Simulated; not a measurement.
Input:

Input:
```yaml
crystal:
  lattice:
    - [8.7138898473, 0.0, 0.0]
    - [0.0, 8.7138898473, 0.0]
    - [0.0, 0.0, 4.612943004]
  atoms:
    - { symbol: Cu, position: [0.4620164015, 0.8667279423, 0.0] }
    - { symbol: Cu, position: [0.5379835985, 0.1332720577, 0.0] }
    - { symbol: Cu, position: [0.6332720577, 0.9620164015, 0.5] }
    - { symbol: Cu, position: [0.3667279423, 0.0379835985, 0.5] }
    - { symbol: Cu, position: [0.9620164015, 0.6332720577, 0.5] }
    - { symbol: Cu, position: [0.0379835985, 0.3667279423, 0.5] }
    - { symbol: Cu, position: [0.1332720577, 0.5379835985, 0.0] }
    - { symbol: Cu, position: [0.8667279423, 0.4620164015, 0.0] }
    - { symbol: Cu, position: [0.7645817718, 0.4334616614, 0.5] }
    - { symbol: Cu, position: [0.2354182282, 0.5665383386, 0.5] }
    - { symbol: Cu, position: [0.0665383386, 0.2645817718, 0.0] }
    - { symbol: Cu, position: [0.9334616614, 0.7354182282, 0.0] }
    - { symbol: Cu, position: [0.2645817718, 0.0665383386, 0.0] }
    - { symbol: Cu, position: [0.7354182282, 0.9334616614, 0.0] }
    - { symbol: Cu, position: [0.5665383386, 0.2354182282, 0.5] }
    - { symbol: Cu, position: [0.4334616614, 0.7645817718, 0.5] }
    - { symbol: Cu, position: [0.818156831, 0.181843169, 0.7493414277] }
    - { symbol: Cu, position: [0.181843169, 0.818156831, 0.2506585723] }
    - { symbol: Cu, position: [0.318156831, 0.318156831, 0.2493414277] }
    - { symbol: Cu, position: [0.681843169, 0.681843169, 0.7506585723] }
    - { symbol: Cu, position: [0.181843169, 0.818156831, 0.7493414277] }
    - { symbol: Cu, position: [0.818156831, 0.181843169, 0.2506585723] }
    - { symbol: Cu, position: [0.681843169, 0.681843169, 0.2493414277] }
    - { symbol: Cu, position: [0.318156831, 0.318156831, 0.7506585723] }
    - { symbol: Cu, position: [0.4012915157, 0.5987084843, 0.0] }
    - { symbol: Cu, position: [0.5987084843, 0.4012915157, 0.0] }
    - { symbol: Cu, position: [0.9012915157, 0.9012915157, 0.5] }
    - { symbol: Cu, position: [0.0987084843, 0.0987084843, 0.5] }
    - { symbol: Cu, position: [0.0, 0.0, 0.0] }
    - { symbol: Cu, position: [0.5, 0.5, 0.5] }
kpoints:
  mp_grid: { grid: [5, 5, 9] }
  band_path:
    path:
      - [[0.0, 0.0, 0.0], [0.0, 0.5, 0.0], [0.5, 0.5, 0.0], [0.0, 0.0, 0.0], [0.0, 0.0, 0.5], [0.0, 0.5, 0.5], [0.5, 0.5, 0.5], [0.0, 0.0, 0.5]]  # Γ-X-M-Γ-Z-R-A-Z
      - [[0.0, 0.5, 0.0], [0.0, 0.5, 0.5]]  # X-R
      - [[0.5, 0.5, 0.0], [0.5, 0.5, 0.5]]  # M-A
    npoints: 7
hamiltonian:
  xc: r2scan
  pseudopotentials: { kind: paw }
scf:
  n_extra_bands: 40
  convergence: { dr2_threshold: 0.0000000001 }
  occupations: { method: gaussian, width: 0.1 }
checkpoint: { write: metal.run }
output:
  forces: true
  stress: true
  eigenvalues: true
  cutoff_correction: 700 eV
  dos:
    e_range: [-15.0, 12.0]
    de: 0.05
    nscf_kmesh: { grid: [7, 7, 14] }
    projected: { site_lists: { cell: [Cu] } }
```

Output (shortened):

```
Pseudopotential: Cu, paw, valence charge 19
Functional definition: r2SCAN
Crystal: 30 atoms, lattice volume = 350.269 Å³
Basis set: ecut = 500 eV, 8833 PW (Γ), exchange–correlation on 256×256×144 points (64 copies of the dense FFT grid, shifted against one another)
Bands: 325, of which v1, the nominal top of the filled ones, is band 285 counted from 1 (284 counted from 0)
Symmetry: 16 space group operations
Space group: P42/mnm (ITA 136), of the structure as read, at distance tolerance 7.0e-5 Å
k-points: 30 of 225
SCF iter   1: F=—  HF=-198935.475805 eV  |F-HF|=—  |Δ(HF+E_count)|=         —  Δρ=4.13e-2  dr2=3.29e0  dr2_τ=2.36e-2  ethr=1.77e-3  ⟨swp⟩=4.5  Hψ=27937  notcnv=0  defer=469
preconditioner: auto → Kerker (q_TF=auto, 2.959 Å⁻¹)
SCF iter   2: F=—  HF=-198935.084365 eV  |F-HF|=—  |Δ(HF+E_count)|=   3.91e-1  Δρ=1.11e-2  dr2=1.48e-1  dr2_τ=3.79e-2  ethr=5.77e-4  ⟨swp⟩=2.2  Hψ=16366  notcnv=0  defer=943
SCF iter   3: F=—  HF=-198934.903637 eV  |F-HF|=—  |Δ(HF+E_count)|=   1.81e-1  Δρ=9.66e-3  dr2=2.22e-1  dr2_τ=1.34e-3  ethr=2.59e-5  ⟨swp⟩=2.0  Hψ=17614  notcnv=0  defer=943
SCF iter   4: F=—  HF=-198934.848549 eV  |F-HF|=—  |Δ(HF+E_count)|=   5.51e-2  Δρ=2.37e-3  dr2=1.54e-2  dr2_τ=4.72e-4  ethr=2.59e-5  ⟨swp⟩=2.2  Hψ=16342  notcnv=0  defer=943
SCF iter   5: F=—  HF=-198934.850389 eV  |F-HF|=—  |Δ(HF+E_count)|=   1.84e-3  Δρ=2.14e-3  dr2=9.03e-3  dr2_τ=9.65e-5  ethr=2.69e-6  ⟨swp⟩=2.0  Hψ=17200  notcnv=0  defer=943
SCF iter   6: F=—  HF=-198934.851731 eV  |F-HF|=—  |Δ(HF+E_count)|=   1.34e-3  Δρ=1.01e-3  dr2=2.19e-3  dr2_τ=2.96e-5  ethr=1.58e-6  ⟨swp⟩=2.0  Hψ=12343  notcnv=0  defer=943
SCF iter   7: F=—  HF=-198934.852137 eV  |F-HF|=—  |Δ(HF+E_count)|=   4.06e-4  Δρ=3.30e-4  dr2=2.44e-4  dr2_τ=2.68e-6  ethr=3.84e-7  ⟨swp⟩=2.0  Hψ=13460  notcnv=0  defer=943
SCF iter   8: F=—  HF=-198934.852180 eV  |F-HF|=—  |Δ(HF+E_count)|=   4.32e-5  Δρ=2.00e-4  dr2=1.00e-4  dr2_τ=5.90e-7  ethr=4.28e-8  ⟨swp⟩=2.0  Hψ=13583  notcnv=0  defer=943
SCF iter  20: F=-198934.852757 eV  HF=-198934.852757 eV  |F-HF|=2.33e-10  |Δ(HF+E_count)|=  1.16e-10  Δρ=1.92e-7  dr2=9.85e-11  dr2_τ=7.94e-13  ethr=1.00e-12  ⟨swp⟩=3.0  Hψ=31878  notcnv=0
SCF 1 converged in 20 iterations: F = -198934.852757 eV  dr2 = 9.85e-11
NSCF: frozen V_eff on 66 k-points
NSCF: frozen V_eff on 80 k-points
SCF converged after 20 iterations
Free energy (F): -198934.852757 eV
Harris-Foulkes:  -198934.852757 eV  (|F-HF|=2.33e-10)
Internal energy: -198934.809857 eV  (E = F + TS)
E sigma→0 (E₀):  -198934.831307 eV
Entropy (-TS):   -0.042900 eV (-1.430 meV/atom)
Estimated correction to a cutoff of 700 eV: -0.027267 eV
Fermi energy:    16.894111 eV
--- Per-component energies (eV) ---
  E_band       = -11459.359795
  E_kinetic    = 8998.994797
  E_local      = -121726.979678  (includes V_loc(G=0)·N_el)
  E_nonlocal   = 11878.819401
  E_hartree    = 53810.309664
  E_xc         = -2513.111523
  E_vxc        = -3738.752788  (∫ρ·V_xc dr)
  E_paw        = -50358.719264  (= ΣΔE_a)
  E_vpaw       = -14761.194891  (= ΣTr[D̂ρ^β])
  E_aug_tail   = 0.004525  (compensation charges beyond the density's cutoff)
  E_vtau       = 269.128872  (kinetic-family band-sum trace: ∫τ·v_τ [+ j·A + Jᵃ·Aᵃ] dr)
  E_ewald      = -99015.094541
  E_core_change = -9.033240  (= ΣΔE_core)
  E_smearing   = -0.042900  (= −TS)
  E_closure    = 0.000000  (closes the sum)
  Σ components = -198934.852757   (vs F -198934.852757, Δ=0.00e0)
  [band-id]    e_kinetic+e_local+e_nonlocal+2·e_hartree+e_vxc+e_vpaw+e_augmentation_tail+e_vtau = -11459.360432   (vs E_band -11459.359795, Δ=-6.37e-4)
--- Forces (eV/Å), atoms counted from 1 ---
  atom   1  Cu    -0.00029281    -0.00001847     0.00000000
  atom   2  Cu     0.00029281     0.00001847     0.00000000
  atom   3  Cu     0.00001847    -0.00029281     0.00000000
  atom   4  Cu    -0.00001847     0.00029281     0.00000000
  atom   5  Cu    -0.00029281     0.00001847     0.00000000
  atom   6  Cu     0.00029281    -0.00001847     0.00000000
  atom   7  Cu     0.00001847     0.00029281     0.00000000
  atom   8  Cu    -0.00001847    -0.00029281     0.00000000
  atom   9  Cu    -0.00035357     0.00025150     0.00000000
  atom  10  Cu     0.00035357    -0.00025150     0.00000000
  atom  11  Cu    -0.00025150    -0.00035357     0.00000000
  atom  12  Cu     0.00025150     0.00035357     0.00000000
  atom  13  Cu    -0.00035357    -0.00025150     0.00000000
  atom  14  Cu     0.00035357     0.00025150     0.00000000
  atom  15  Cu    -0.00025150     0.00035357     0.00000000
  atom  16  Cu     0.00025150    -0.00035357     0.00000000
  atom  17  Cu    -0.00020012     0.00020012     0.00026029
  atom  18  Cu     0.00020012    -0.00020012    -0.00026029
  atom  19  Cu    -0.00020012    -0.00020012     0.00026029
  atom  20  Cu     0.00020012     0.00020012    -0.00026029
  atom  21  Cu     0.00020012    -0.00020012     0.00026029
  atom  22  Cu    -0.00020012     0.00020012    -0.00026029
  atom  23  Cu     0.00020012     0.00020012     0.00026029
  atom  24  Cu    -0.00020012    -0.00020012    -0.00026029
  atom  25  Cu    -0.00001533     0.00001533     0.00000000
  atom  26  Cu     0.00001533    -0.00001533     0.00000000
  atom  27  Cu    -0.00001533    -0.00001533     0.00000000
  atom  28  Cu     0.00001533     0.00001533     0.00000000
  atom  29  Cu     0.00000000     0.00000000     0.00000000
  atom  30  Cu     0.00000000     0.00000000     0.00000000
  max |Σ_I F_I| component: 9.65e-18 eV/Å
--- Stress (GPa, compression-positive) ---
       -0.009279       0.000000       0.000000
        0.000000      -0.009279       0.000000
        0.000000       0.000000      -0.001811
  P = ⅓ Tr σ = -0.0068 GPa (-0.068 kbar)
--- Band table (eV; the first three rows and the last of 30) ---
  k-point 0: bands = ["-99.7518", "-99.7517", "-99.6884", "-99.6882", "-99.6882", "-99.6873", "-99.6842", "-99.6837", "-99.6837", "-99.6835", "-99.6329", "-99.6328", "-99.6328", "-99.6325", "-99.6139", "-99.6139", "-99.6139", "-99.6139", "-99.5967", …
  k-point 1: bands = ["-99.7518", "-99.7517", "-99.6883", "-99.6882", "-99.6882", "-99.6873", "-99.6841", "-99.6837", "-99.6837", "-99.6835", "-99.6324", "-99.6322", "-99.6322", "-99.6320", "-99.6145", "-99.6145", "-99.6145", "-99.6145", "-99.5967", …
  k-point 2: bands = ["-99.7518", "-99.7517", "-99.6882", "-99.6882", "-99.6882", "-99.6874", "-99.6840", "-99.6837", "-99.6837", "-99.6835", "-99.6307", "-99.6306", "-99.6306", "-99.6304", "-99.6161", "-99.6161", "-99.6161", "-99.6161", "-99.5967", …
  k-point 29: bands = ["-99.7517", "-99.7517", "-99.6882", "-99.6882", "-99.6875", "-99.6875", "-99.6838", "-99.6838", "-99.6835", "-99.6835", "-99.6251", "-99.6250", "-99.6250", "-99.6250", "-99.6217", "-99.6217", "-99.6217", "-99.6217", "-99.5964", …
```

Cost: around 60 core-minutes (rough) on shared cores.

Space group P4_2/mnm. The start of the workflow was typed in or built on a structure type; neither database checked (COD, Materials Project) lists it. It is not the phase usual at ambient conditions (space group No. 225). Symmetry was held in the r²SCAN relaxation; its stability against distortions is not shown here. The run is not spin-polarised.

Potentials: the later of the program's two PAW sets.

The program is a plane-wave DFT code.
